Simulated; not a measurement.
Ta$_{2}$O$_{5}$ (space group Pmmm)

Space group Pmmm (No. 47); a = 3.670 Å, b = 3.859 Å, c = 6.433 Å, α = β = γ = 90.00°

```tsv
atom	site	symmetry	x	y	z
O	2q	mm2	0.0000	0.0000	0.3207
O	1h	mmm	0.5000	0.5000	0.5000
Ta	1d	mmm	0.5000	0.0000	0.5000
O	1b	mmm	0.5000	0.0000	0.0000
Ta	1a	mmm	0.0000	0.0000	0.0000
O	1e	mmm	0.0000	0.5000	0.0000
```

Equation-of-state scan: isotropic scaling of the cell above, V₀ being its volume. The atoms relax within the cell's symmetry.

Calculation: PBEsol (plane waves to 420 eV, PAW, scalar-relativistic). k mesh 7×7×4 (Γ-centred), Fermi-Dirac smearing 0.05 eV. The energy includes the smearing's −TS. Left out: 2 of 9 points, with atoms too close for the PAW data. With the shape held, the modulus is that of even scaling; a crystal free to change shape is softer. Spin-orbit coupling is left out, though Ta is heavy. Ta2O5 is run without spin polarisation. Ta2O5 was relaxed with its symmetry unable to fall. The relaxation of Ta2O5 began in Pccm and ended in this group. The zero of ΔE is the relaxed starting cell. The last digit holds for this mesh only.

```json
[
 {"V (Å³/atom)": "11.975", "ΔE (meV/atom)": "73.2"},
 {"V (Å³/atom)": "12.496", "ΔE (meV/atom)": "17.0"},
 {"V (Å³/atom)": "13.016", "ΔE (meV/atom)": "0.0"},
 {"V (Å³/atom)": "13.537", "ΔE (meV/atom)": "14.7"},
 {"V (Å³/atom)": "14.058", "ΔE (meV/atom)": "54.9"},
 {"V (Å³/atom)": "14.578", "ΔE (meV/atom)": "115.6"},
 {"V (Å³/atom)": "15.099", "ΔE (meV/atom)": "192.8"}
]
```

**Question.** What is the fitted pressure derivative B₀′?

**Answer.** 4.4.

**Question.** What bulk modulus at fixed cell shape B₀ follows from a third-order Birch-Murnaghan fit?

**Answer.** 242 GPa. Check by three points about V = 13.016 Å³/atom, step 1.041: d²E/dV² ≈ (73 − 2·0 + 55) meV / 1.041² = 0.118 eV/Å⁶, and V·d²E/dV² × 160.2 = 246 GPa.

(Under strain, the slope of the energy per volume gives the stress and its curvature an elastic modulus.)
